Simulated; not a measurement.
Values for one crystal, relaxed and computed with DFT-LDA with PAW potentials; other levels are named.

```yaml
volume_per_atom: 11.00 Å³
band_gap: 4.77 eV (indirect)
zone_centre_stability: no imaginary mode at Γ
Largest static χ(2) component: 1.00 pm/V
dynamical_stability_on_the_path: stable (no imaginary branch)
valence_band_maximum: at H
Elastic constants (relaxed ions, GPa): C11 = 387, C12 = 128, C13 = 17.6, C14 = 0.3, C33 = 43.6, C44 = 11.3
```

**Question.** Which compound is it?
A) SiNF, P3m1 (Si on 1a, N on 1c, F on 1a)
B) SiO2, rutile
C) AlN, rock salt
D) BN, R3m (B on 3a, N on 3a)

**Answer.** A, SiNF, P3m1 (Si on 1a, N on 1c, F on 1a)

The start of the workflow was typed in or built on a structure type; neither database checked (COD, Materials Project) lists it. Whether it is the stable phase at ambient conditions was not checked. The LDA relaxation kept the symmetry of its start. The volume moved by -28 % from the start of the relaxation. A crystal of weakly bound layers computed without a dispersion correction: the cell and the soft elastic constants depend strongly on that.

Potentials: the earlier of the program's two PAW sets. The files were generated under PBE; for other functionals the program regenerates the frozen cores, and for LDA and PBEsol the local potential too.
